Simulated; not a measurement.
FeCo (CsCl type, Pm-3m) at seven volumes, r²SCAN (plane waves, PAW), scaled uniformly. One row is withheld.

```json
[
 {"V (Å³/atom)": "10.407", "P (GPa)": "22.97"},
 {"V (Å³/atom)": "10.750", "P (GPa)": "?"},
 {"V (Å³/atom)": "11.093", "P (GPa)": "6.48"},
 {"V (Å³/atom)": "11.436", "P (GPa)": "0.00"},
 {"V (Å³/atom)": "11.779", "P (GPa)": "-5.47"},
 {"V (Å³/atom)": "12.122", "P (GPa)": "-10.16"},
 {"V (Å³/atom)": "12.465", "P (GPa)": "-14.16"}
]
```

Problem. Fit the shown pressures and predict the withheld one.

Solution. P = (3/2)B₀(x^(7/2) − x^(5/2))[1 + (3/4)(B′ − 4)(x − 1)] with x = (V₀/V)^(2/3). Least squares on the six rows gives V₀ = 11.437 Å³/atom, B₀ = 198 GPa, B′ = 4.34. At V = 10.750, x = 1.0422 and P = 14.03 GPa. The run itself gave 14.14 GPa.

The r²SCAN relaxation kept the symmetry of its start. Spin order of the final state: ferromagnetic, chosen from 5 collinear starts compared on coarse meshes (ties went to the first, and starts can fall back to one state), not a proven ground state. Textbook magnetic order: ferromagnetic. Other orbital occupations within this spin state were not tried.

Potentials: the earlier of the program's two PAW sets.
